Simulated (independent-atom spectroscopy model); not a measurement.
## Electron-excited X-ray lines of Th₃Cd

Material: Th₃Cd, density 11.102 g/cm³ (from a DFT-relaxed cell). Calculated thin-foil intensities (RBEB ionisation, xraylib yields and rates) for an ideal detector. Only a fixed set of main lines is modelled (Kα, Kβ; from Sc Lℓ, Lη, Lα, Lβ1-4,6,15, Lγ1-3; from Gd Mα and Mβ, which are rough), and Siegbahn partners within 80 eV are merged at their weighted mean. Lines under 0.5 % are left out.

Input settings:

```yaml
task: "edx"
elements: ["Th", "Cd"]
counts: [3, 1]
density: 11.102   # g/cm^3
beam_energy: 120.0   # keV
range_end: 10   # keV
```

Conditions: 120 keV beam, spectrum up to 10 keV.

| energy (keV) | assignment | relative intensity |
| --- | --- | --- |
| 2.767 | Cd Lℓ | 0.70 |
| 2.996 | Th Mα1,2 | 100.0 |
| 3.133 | Cd Lα1,2 | 18.7 |
| 3.147 | Th Mβ | 58.3 |
| 3.317 | Cd Lβ1 | 7.2 |
| 3.389 | Cd Lβ3,4 | 1.8 |
| 3.528 | Cd Lβ2,15 | 1.9 |
| 3.718 | Cd Lγ1 | 0.74 |

Question: How do the shares of the listed intensity compare with the atomic fractions?

Answer: Th: 83.6 % of the intensity, 75.0 % of the atoms; Cd: 16.4 % of the intensity, 25.0 % of the atoms. Ionisation cross sections and fluorescence yields differ from line to line.
